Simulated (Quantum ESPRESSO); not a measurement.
```xyz
6
Lattice="6.0954 0.0000 0.0000 0.0000 2.8000 2.7437 0.0000 -2.8000 2.7437" Properties=species:S:1:pos:R:3 pbc="T T T"
Li     0.0000     0.0000     2.7609
Li     3.0477     0.0000     2.7609
H      4.5716     2.3957     3.0609
H      1.5239    -2.3957     3.0609
S      1.5239    -1.4766     4.0392
S      4.5716     1.4766     4.0392
```
The cell comes from the Materials Project (a computed structure). It is LiHS in Ama2; whether this form has been observed was not checked. Stability against distortions was not tested. Forces on the atoms reach 0.18 eV/Å at this level.

A lattice sum over point charges, one formal value an element (Li +1, H +1, S -2), with no Sternheimer factor, costs far less than a self-consistent run. Taken along the main axis of each site's self-consistent tensor, it gives:

| site | V along that axis, point charges (a.u.) |
|---|---|
| H (atoms 3, 4) | -0.264 |
| S (atoms 5, 6) | 0.102 |

Problem. How do the values of the PAW reconstruction of the field gradient on a scalar-relativistic PBE ground state (a modified build of Quantum ESPRESSO, JTH datasets) compare?

Solution. 
```tsv
site	Vzz, PAW (a.u.)	PAW over point charges
H	0.231	-0.9
S	1.710	17
```
Along that axis the sign differs on H.  Cores are frozen. Against all-electron runs on small test molecules, this scheme's |Vzz| missed by −3 to +1 % on H, −3 % on S.
